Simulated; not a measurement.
Before relaxation, SiF put at a top Zr site (ZrSi2, Cmcm (No. 63), (0 1 0) face):

```xyz
12
Lattice="3.6568 0.0000 0.0000 0.0000 3.6743 0.0000 0.0000 0.0000 30.8835" Properties=species:S:1:pos:R:3 pbc="T T T"
Zr    2.7426    1.8371    8.5000
Si    0.9142    0.0000    9.2393
Si    2.7426    0.0000   10.8113
Zr    0.9142    1.8371   11.5506
Si    0.9142    0.0000   13.6783
Si    2.7426    1.8371   13.6645
Zr    2.7426    0.0000   15.7724
Si    0.9142    1.8371   16.5926
Si    2.7426    1.8371   18.2637
Zr    0.9142    0.0000   18.6757
Si    0.9142    0.0000   21.5357
F     1.3802   -0.1811   23.0857
```

The calculation used DFT PBEsol, scalar-relativistic, plane waves, PAW. Cutoff 420 eV; k points 8×8×1 on the computed 12-atom cell (Γ-centred); Gaussian smearing, width 0.10 eV; no spin polarisation. The cell repeats along c with a dipole correction in the vacuum.

Atoms 1, 2, 3, 4 (counted from 1) are held. The cell is fixed. Force threshold 0.03 eV/Å.

Q: Where does it end?

A: The energy falls by 1.454 eV in 20 steps, to:

```yaml
crystal:
  lattice:
    - [3.65677, 0.00000, 0.00000]
    - [0.00000, 3.67426, 0.00000]
    - [0.00000, 0.00000, 30.88355]
  atoms:
    - { symbol: Zr, position: [0.75000, 0.50000, 0.27523] }
    - { symbol: Si, position: [0.25000, 0.00000, 0.29917] }
    - { symbol: Si, position: [0.75000, 0.00000, 0.35007] }
    - { symbol: Zr, position: [0.25000, 0.50000, 0.37401] }
    - { symbol: Si, position: [0.25019, 0.99948, 0.44241] }
    - { symbol: Si, position: [0.74995, 0.50078, 0.44233] }
    - { symbol: Zr, position: [0.74996, 0.00129, 0.51103] }
    - { symbol: Si, position: [0.24973, 0.50366, 0.53541] }
    - { symbol: Si, position: [0.74949, 0.49104, 0.58459] }
    - { symbol: Zr, position: [0.24940, 0.99439, 0.61023] }
    - { symbol: Si, position: [0.74916, 0.66751, 0.66112] }
    - { symbol: F, position: [0.74891, 0.45480, 0.70665] }
```

The end is the local minimum or symmetric point that this start leads to.

Spin polarisation was left out, and a magnetic state may lie lower.

Cost: 1 run of about 52 core-minutes, on AMD EPYC 7R43 (Zen 3) (shared hosts).